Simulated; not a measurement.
Question: Each is relaxed and computed with an electronic-structure code at the PBE level (PAW). Which is the only metal?
A. SiGe, P-6m2 (Ge on 1a, Si on 1f)
B. Si3N4, P6_3/m (Si on 6h, N on 2d, N on 6h)
C. Si3Ge, P-4m2 (Si on 2g, Si on 1a, Ge on 1c)
D. GeS, Pnma (Ge on 4c, S on 4c)

Answer: A, SiGe, P-6m2 (Ge on 1a, Si on 1f). SiGe: metal; Si3Ge: gap 0.39 eV (indirect); Si3N4: gap 4.25 eV (indirect); GeS: gap 1.24 eV (direct). Constructed cells (a structure type filled with these elements, in neither database checked): SiGe, P-6m2 (Ge on 1a, Si on 1f). Typed or built starts, not in the databases checked: Si3Ge, P-4m2 (Si on 2g, Si on 1a, Ge on 1c). Weakly bound layers, chains or molecules computed without a dispersion correction, so cells and soft constants are ill determined: GeS, Pnma (Ge on 4c, S on 4c). All cells were relaxed under the symmetry of their starts (and spin orders); stability against distortions was not tested throughout. Scalar-relativistic: spin–orbit coupling is off unless named, which matters more the heavier the elements.

Potentials: the earlier of the program's two PAW sets.
